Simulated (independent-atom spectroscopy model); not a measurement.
Model calculation of the specular X-ray reflectivity by Parratt recursion with Névot-Croce roughness and Henke factors; no beam divergence or background; θ is the grazing angle of incidence, not 2θ. Photon energy 17479.3 eV (λ = 0.7093 Å).

**Question.** A film of TaN lies on Si (density 2.33 g/cm³, roughness 0.71 nm). What thickness, density and surface roughness give this curve?

```tsv
θ (°)	log₁₀ R
0.08	-0.03
0.11	-0.05
0.14	-0.06
0.17	-0.10
0.2	-0.17
0.23	-0.49
0.26	-1.57
0.29	-1.17
0.32	-1.74
0.35	-2.72
0.38	-1.99
0.41	-2.17
0.44	-3.19
0.47	-3.17
0.5	-2.74
0.53	-2.99
0.56	-4.11
0.59	-3.94
0.62	-3.48
0.65	-3.70
0.68	-4.63
0.71	-4.86
0.74	-4.25
0.77	-4.38
0.8	-5.08
0.83	-5.87
0.86	-5.07
0.89	-5.09
0.92	-5.60
0.95	-6.55
0.98	-5.95
1.01	-5.86
1.04	-6.21
1.07	-6.96
1.1	-6.86
1.13	-6.69
1.16	-6.92
1.19	-7.47
1.22	-7.73
1.25	-7.58
```

**Answer.** The curve was made with thickness 15.4 nm, density 13.17 g/cm³ and roughness 0.85 nm. In a fit the fringe spacing fixes the thickness, the fringe contrast, and the critical angle where the film's is the higher one, the density, and the decay at high angle the roughness. Three successive clear minima on this grid, from 0.95° to 1.22°, give λ/(2Δsin θ) ≈ 15 nm without a refraction correction.
